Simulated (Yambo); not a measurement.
Yambo run on GaS (space group R-3m, No. 166). The wavefunctions are PBE (stringent potentials; Quantum ESPRESSO, PseudoDojo norm-conserving, 114 Ry, no spin-orbit coupling) ones on a 4×4×4 mesh (27 occupied bands); a = b = c = 7.9636 Å, α = β = γ = 26.15°.

Yambo input:

```
rim_cut
HF_and_locXC
RandQpts= 1000000
RandGvec= 1 Ry
EXXRLvcs= 114 Ry
VXCRLvcs= 456 Ry
% QPkrange
 1 | 1 | 27 | 28 |
 3 | 3 | 27 | 28 |
 7 | 7 | 27 | 28 |
 13 | 13 | 27 | 28 |
%
```

k points by index: 1 = Γ, 3 = L, 7 = F, 13 = Z.

The o-*.hf file then holds:

```
#    K-point    Band    Eo [eV]    Ehf [eV]    Vxc [eV]    Vnlxc [eV]
#
    1    27    -1.480617    -4.029933    -12.15844    -14.70775
    1    28    2.135636    6.529064    -12.84810    -8.454676
    3    27    -1.467953    -4.008828    -12.90298    -15.44386
    3    28    1.624272    5.680365    -12.12283    -8.066738
    7    27    -1.929893    -4.766968    -12.40283    -15.23991
    7    28    1.628614    5.313524    -10.41725    -6.732342
    13    27    0.000000    -2.043986    -13.55511    -15.59909
    13    28    1.479184    5.689298    -12.57257    -8.362456
```
Exchange alone, without screening.

Geometry relaxed with PBE+D3(BJ).

This is not the ordinary phase of the substance; no match was found in the copy of COD used, and its stability was not checked.
